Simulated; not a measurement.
A starting guess for ZrGe:

```xyz
6
Lattice="6.1799 0.0000 0.0000 -3.0899 5.3519 0.0000 0.0000 0.0000 4.9866" Properties=species:S:1:pos:R:3 pbc="T T T"
Zr     3.0899     0.0000     0.0000
Zr     1.5450     2.6760     0.0000
Zr    -1.5450     2.6760     0.0000
Ge     0.0000     0.0000     0.0000
Ge     0.0000     3.5680     2.4933
Ge     3.0899     1.7840     2.4933
```

What pressure does PBE in a plane-wave PAW code find here?

-10.2 GPa.

Cell and atoms are relaxed under the start's symmetry. What changes?

The volume shrinks by 14.2 % and the energy changes by -202 meV/atom; space group P6/mmm. Structure at the end of this first relaxation, on a coarse k-mesh:
```xyz
6
Lattice="6.2856 0.0000 0.0000 -3.1428 5.4435 0.0000 0.0000 0.0000 4.1336" Properties=species:S:1:pos:R:3 pbc="T T T"
Zr     3.1428     0.0000     0.0000
Zr     1.5714     2.7217     0.0000
Zr    -1.5714     2.7217     0.0000
Ge     0.0000     0.0000     0.0000
Ge     0.0000     3.6290     2.0668
Ge     3.1428     1.8145     2.0668
```

A made-up cell: these elements were put on the sites of a structure type; neither database checked (COD, Materials Project) lists it. Whether it is the stable phase at ambient conditions was not checked. The PBE relaxation kept the symmetry of its start; whether a distortion lowers the energy is not shown. The run is not spin-polarised.

Potentials: the later of the program's two PAW sets.
